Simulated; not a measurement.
The relaxed structure here is a generated cell of Pd: the first start was made by a random draw of sites in a space group, and the end was not matched to a known phase here, so it may be hypothetical. Known forms of Pd include space group No. 225.

A relaxed structure of Pd. Space group Pm-3m (No. 221), AFLOW prototype A_cP1_221_a (A_h). Computed with r2SCAN (plane waves to 500 eV, PAW, scalar-relativistic).

```cif
data_Pd
_chemical_formula_sum 'Pd1'
_space_group_name_H-M_alt 'Pm-3m'
_space_group_IT_number 221
_space_group_name_Hall '-P 4 2 3'
_cell_length_a 2.58953
_cell_length_b 2.58953
_cell_length_c 2.58953
_cell_angle_alpha 90.000
_cell_angle_beta 90.000
_cell_angle_gamma 90.000
loop_
_atom_site_label
_atom_site_type_symbol
_atom_site_symmetry_multiplicity
_atom_site_Wyckoff_symbol
_atom_site_fract_x
_atom_site_fract_y
_atom_site_fract_z
_atom_site_occupancy
Pd1 Pd 1 b 0.50000 0.50000 0.50000 1
```

For Pd, the volume per atom comes out as 17.36 Å³ and the band gap comes out as zero (metallic). The density of states at the Fermi level is about 1.2 states/eV/atom (0.05 eV Fermi–Dirac broadening, 18×18×18 k-mesh). The shortest distances is Pd–Pd 2.59 Å and the k-mesh comes out as 18×18×18.

No spin polarisation in the result.

The run could not lose the symmetry of its start, so the end can be a saddle point.
